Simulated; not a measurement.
The relaxed structure here is a generated cell of SiMo2: the first start was made by placing the elements on the sites of a structure type, and the end was not matched to a known phase here, so it may be hypothetical.

One stationary structure of SiMo₂. Space group Pnnm (No. 58), AFLOW prototype AB2_oP6_58_a_g (C18, as in FeS2). Calculation: r2SCAN (plane waves to 500 eV, PAW, scalar-relativistic).

Space group Pnnm (No. 58); a = 5.068 Å, b = 5.832 Å, c = 3.429 Å, α = 90.00°, β = 90.00°, γ = 90.00°

```
atom  site  symmetry       x       y       z
----  ----  --------  ------  ------  ------
Si      2a     ..2/m  0.0000  0.0000  0.0000
Mo      4g       ..m  0.1990  0.3790  0.0000
```

```json
{
  "volume_per_atom": "16.89 Å³",
  "band_gap": "no gap (metallic)",
  "Density of states at the Fermi level": "about 0.72 states/eV/atom (0.05 eV Fermi–Dirac broadening, 9×8×14 k-mesh)",
  "shortest_distances": "Mo–Si 2.40 Å; Mo–Mo 2.46 Å; Si–Si 3.43 Å",
  "k-mesh": "9×8×14"
}
```

Band energies at high-symmetry points (eV from the Fermi level; labels of this space group; no spin-orbit coupling), from −5 eV up to about 0.9 eV:

| point | energies |
|---|---|
| Γ | -4.77 -3.63 -3.44 -3.36 -2.81 -2.65 -2.07 -1.69 -1.60 -1.42 -1.33 -1.23 -0.66 0.02 0.25 0.59 0.94 |
| X | -3.79 -3.79 -2.90 -2.90 -2.47 -2.47 -1.77 -1.77 -1.20 -1.20 -0.81 -0.81 0.16 0.16 0.56 0.56 |
| S | -3.54 -3.54 -2.84 -2.84 -2.77 -2.77 -1.76 -1.76 -1.75 -1.75 -1.16 -1.16 0.12 0.12 |
| Y | -4.46 -4.46 -4.00 -4.00 -2.81 -2.81 -2.55 -2.55 -2.48 -2.48 -1.54 -1.54 -0.55 -0.55 -0.09 -0.09 |
| Z | -3.80 -3.80 -3.20 -3.20 -3.12 -3.12 -2.49 -2.49 -1.43 -1.43 0.60 0.60 |
| U | -4.97 -4.97 -3.75 -3.75 -3.31 -3.31 -3.12 -3.12 -1.32 -1.32 -1.29 -1.29 -0.74 -0.74 0.55 0.55 |
| R | -4.62 -4.62 -4.44 -4.44 -3.09 -3.09 -2.95 -2.95 -2.75 -2.75 -0.37 -0.37 0.10 0.10 0.84 0.84 |
| T | -3.60 -3.60 -3.49 -3.49 -2.43 -2.43 -2.26 -2.26 -1.60 -1.60 0.57 0.57 |

The calculation was run without spin polarisation, so magnetic order was not tested.

The run could not lose the symmetry of its start: the end is stationary, and may be a saddle point rather than a minimum.
